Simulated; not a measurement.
Crystals of one structure type (cubic perovskite), relaxed and computed with DFT-HSE06 with PAW potentials.

| crystal | a (Å) | gap (eV) | B₀ by P(V) fit (GPa) | spin order and moments (μB) |
|---|---|---|---|---|
| CaTiO3 | 3.842 | 3.42 | 199 | not spin-polarised |
| SrTiO3 | ? | ? | ? | not spin-polarised |
| SrVO3 | 3.825 | none | 201 | ferromagnetic; net 0.20 per atom; largest site about 1.2 |
| SrFeO3 | 3.834 | none | 166 | ferromagnetic; net 0.80 per atom; largest site about 3.6 |
| SrZrO3 | 4.137 | 4.89 | 168 | not spin-polarised |
| BaTiO3 | 3.977 | 3.25 | 186 | not spin-polarised |

Problem. Fill in the missing entries.

Solution. 
- SrTiO3, a (Å): 3.894
- SrTiO3, gap (eV): 3.36
- SrTiO3, B₀ by P(V) fit (GPa): 193

Spin orders computed, not proven ground states: SrVO3, cubic perovskite ferromagnetic; SrFeO3, cubic perovskite ferromagnetic. Not the usual ambient phase: BaTiO3, cubic perovskite. Standing as an ambient phase not checked: CaTiO3, cubic perovskite; SrFeO3, cubic perovskite; SrZrO3, cubic perovskite. All cells were relaxed under the symmetry of their starts (and spin orders); stability against distortions was not tested throughout. Rows with no word on spin ran without spin polarisation. Spin–orbit coupling is left out wherever it is not named.

Potentials: the later of the program's two PAW sets.
